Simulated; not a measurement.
Te₃As₂:
```cif
data_As6Te9
_chemical_formula_sum 'As6 Te9'
_space_group_name_H-M_alt 'R-3m :H'
_space_group_IT_number 166
_space_group_name_Hall '-R 3 2"'
_cell_length_a 4.06700
_cell_length_b 4.06700
_cell_length_c 30.63249
_cell_angle_alpha 90.000
_cell_angle_beta 90.000
_cell_angle_gamma 120.000
loop_
_atom_site_label
_atom_site_type_symbol
_atom_site_symmetry_multiplicity
_atom_site_Wyckoff_symbol
_atom_site_fract_x
_atom_site_fract_y
_atom_site_fract_z
_atom_site_occupancy
As1 As 6 c 0.00000 0.00000 0.39387 1
Te1 Te 3 a 0.00000 0.00000 0.00000 1
Te2 Te 6 c 0.00000 0.00000 0.22103 1
```
(The calculation used a cell of 5 atoms; values per cell refer to that cell.)

Relaxed with r²SCAN.

**Question.** Which orbitals make up the states near the band edges in r²SCAN in a plane-wave PAW code?

**Answer.** Top 1 eV of the valence band: Te 5p 86 %, As 4s 8 %. Bottom 1 eV of the conduction band: As 4p 49 %, Te 5p 42 %. Projections are on Löwdin-orthogonalised atomic valence shells; empty p or d shells of many metals are not among them.

**Question.** Tabulate the density of states.

**Answer.** States/eV per cell of 5 atoms, in 0.25 eV bins, energy from the valence-band maximum.

```
E (eV)  total  Te 5p  As 4p  Te 5s
------  -----  -----  -----  -----
-7.86    0.32   0.03   0.01   0.15
-7.61    0.12   0.01   0.00   0.06
-7.36    0.00   0.00   0.00   0.00
-7.11    0.00   0.00   0.00   0.00
-6.86    0.00   0.00   0.00   0.00
-6.61    0.00   0.00   0.00   0.00
-6.36    0.00   0.00   0.00   0.00
-6.11    0.01   0.00   0.00   0.00
-5.86    1.20   0.63   0.52   0.04
-5.61    2.25   1.18   1.00   0.06
-5.36    1.38   0.72   0.61   0.03
-5.11    1.76   0.91   0.80   0.03
-4.86    1.75   0.90   0.79   0.03
-4.61    3.47   1.84   1.49   0.07
-4.36    3.25   1.73   1.38   0.08
-4.11    3.73   2.01   1.51   0.14
-3.86    4.64   2.44   1.96   0.16
-3.61    4.00   2.16   1.62   0.15
-3.36    4.09   2.21   1.67   0.14
-3.11    4.65   2.44   1.97   0.16
-2.86    3.65   1.89   1.52   0.15
-2.61    3.05   1.56   1.26   0.14
-2.36    2.29   1.17   0.96   0.10
-2.11    1.54   0.81   0.64   0.06
-1.86    2.40   1.82   0.41   0.06
-1.61    2.51   2.02   0.30   0.06
-1.36    3.84   3.30   0.26   0.05
-1.11    3.85   3.34   0.21   0.04
-0.86    5.15   4.51   0.18   0.03
-0.61    4.54   3.93   0.14   0.02
-0.36    2.21   1.81   0.09   0.02
-0.11    0.78   0.64   0.03   0.01
0.14     0.00   0.00   0.00   0.00
0.39     0.02   0.01   0.01   0.00
0.64     0.48   0.19   0.24   0.03
0.89     2.71   1.08   1.36   0.11
1.14     4.28   1.81   2.08   0.14
1.39     4.32   1.89   2.01   0.16
1.64     4.88   2.23   2.17   0.15
1.89     2.85   1.28   1.26   0.11
2.14     3.16   1.49   1.38   0.11
2.39     2.83   1.35   1.25   0.10
2.64     1.70   0.81   0.77   0.05
2.89     2.47   1.14   1.11   0.05
3.14     3.73   1.61   1.61   0.06
3.39     3.01   1.34   1.32   0.05
3.64     3.94   1.75   1.72   0.05
3.89     2.57   0.99   0.98   0.03
4.14     3.10   1.05   1.03   0.04
4.39     1.87   0.60   0.58   0.03
4.64     2.22   0.57   0.54   0.02
4.89     1.86   0.37   0.33   0.02
5.14     1.87   0.20   0.17   0.01
```

The start of the workflow was typed in or built on a structure type; neither database checked (COD, Materials Project) lists it. COD files the formula under space group No. 12. Its standing as an ambient phase is unchecked. Symmetry was held in the r²SCAN relaxation; whether a distortion lowers the energy is not shown. The volume moved by 23 % from the start of the relaxation. Spin–orbit coupling is left out wherever it is not named.

Potentials: the earlier of the program's two PAW sets. The files were generated under PBE; for other functionals the program regenerates the frozen cores, and for LDA and PBEsol the local potential too.
